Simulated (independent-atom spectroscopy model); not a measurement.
## Ion backscattering of Ce₃NiGe₂

Material: Ce₃NiGe₂, density 7.355 g/cm³ (from a DFT-relaxed cell). Calculated for a thin film: kinematic factor at the mean atomic weight, Rutherford cross section in the laboratory frame with L'Ecuyer screening, area = atoms × cross section. Energy loss, isotope splitting and nuclear resonances are left out, resolution is ideal, and atoms about as light as the ion give no peak.

Input settings:

```yaml
task: "rbs"
elements: ["Ce", "Ni", "Ge"]
counts: [3, 1, 2]
density: 7.355   # g/cm^3
ion: "He"
ion_energy: 1.5   # MeV
scattering_angle: 170   # deg
```

Conditions: 1.5 MeV ⁴He ions, scattering angle 170°.

```csv
energy (keV),assignment,relative intensity,kinematic factor,cross section (b/sr)
1144,Ni,7.8,0.7625,1.81
1205,Ge,20.4,0.8033,2.36
1339,Ce,100.0,0.8928,7.74
```

Q: How do the shares of the listed intensity compare with the atomic fractions?

A: Ce: 78.0 % of the intensity, 50.0 % of the atoms; Ge: 15.9 % of the intensity, 33.3 % of the atoms; Ni: 6.1 % of the intensity, 16.7 % of the atoms. The Rutherford cross section grows roughly as Z².
